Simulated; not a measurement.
Question: CaI$_{2}$ (CdI2 type, P-3m1) is relaxed with r²SCAN+D4 in a plane-wave PAW code. What lattice parameters of the conventional cell result?

Answer: a = 4.490 Å, c = 7.057 Å.

Question: Is it a metal or does it have a gap at this level?

Answer: A gap of 4.02 eV, indirect.

The first step of the workflow began from a Materials Project structure, measured or hypothetical; the Crystallography Open Database files this formula in space group No. 164, but the cells were not matched. Its standing as an ambient phase is unchecked. The r²SCAN+D4 relaxation kept the symmetry of its start; phonons on a q-mesh show no instability. Scalar-relativistic: spin–orbit coupling is off unless named, which matters more the heavier the elements.

Potentials: the later of the program's two PAW sets.
